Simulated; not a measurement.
Input and command of a plane-wave DFT calculation:

```yaml
crystal:
  lattice:
    - [3.3038849732, 0.0, 0.0]
    - [0.0, 5.423126704, 0.0]
    - [0.0, 0.0, 31.7715029228]
  atoms:
    - { symbol: Zr, position: [0.5, 0.796294586, 0.2360605987] }
    - { symbol: Zr, position: [0.0, 0.296294586, 0.2518647868] }
    - { symbol: "N", position: [0.5, 0.5, 0.2866355773] }
    - { symbol: Zr, position: [0.0, 0.703705414, 0.3214063677] }
    - { symbol: Zr, position: [0.5, 0.203705414, 0.3372105559] }
    - { symbol: "N", position: [0.0, 0.0, 0.3719813464] }
    - { symbol: Zr, position: [0.5, 0.796294586, 0.4067521368] }
    - { symbol: Zr, position: [0.0, 0.296294586, 0.422556325] }
    - { symbol: "N", position: [0.5, 0.5, 0.4573271155] }
    - { symbol: Zr, position: [0.0, 0.703705414, 0.4920979059] }
    - { symbol: Zr, position: [0.5, 0.203705414, 0.5079020941] }
    - { symbol: "N", position: [0.0, 0.0, 0.5426728845] }
    - { symbol: Zr, position: [0.5, 0.796294586, 0.577443675] }
    - { symbol: Zr, position: [0.0, 0.296294586, 0.5932478632] }
    - { symbol: "N", position: [0.5, 0.5, 0.6280186536] }
    - { symbol: Zr, position: [0.0, 0.703705414, 0.6627894441] }
    - { symbol: Zr, position: [0.5, 0.203705414, 0.6785936323] }
    - { symbol: "N", position: [0.0, 0.0, 0.7133644227] }
    - { symbol: Zr, position: [0.5, 0.796294586, 0.7481352132] }
    - { symbol: Zr, position: [0.0, 0.296294586, 0.7639394013] }
basis:
  ecutwfc: 420
kpoints:
  mp_grid: { grid: [11, 7, 1] }
hamiltonian:
  xc: pbe
scf:
  occupations: { method: gaussian, width: 0.1 }
output:
  forces: true
  eigenvalues: true
  write_density: true
  write_potential: true
  elf: true
  volumetric_format: npy
relax:
  adjacent_minimum: "off"
  f_tol: 0.02
  max_steps: 60
efield:
  axis: 3
  dipole_correction: true
  ramp_width: 0.04
```

```bash
dft run input.yaml --threads 2 --pin off --max-ram 5120MiB --backend cpu --events-out ev --progress --plain --runs-dir out
```

Processor: AMD EPYC 9R45 96-Core Processor (Zen 5), 2 threads, on a host shared with other jobs.

**Question.** How long does it run, and how much memory does it take?

**Answer.** About 5 min on 2 threads of AMD EPYC 9R45 96-Core Processor (Zen 5), on a shared host, peak memory 1.9 GiB. It solves 119 bands at 24 k points (the mesh reduced by symmetry) with about 11171 plane waves, in 43 SCF iterations over 6 ionic steps.
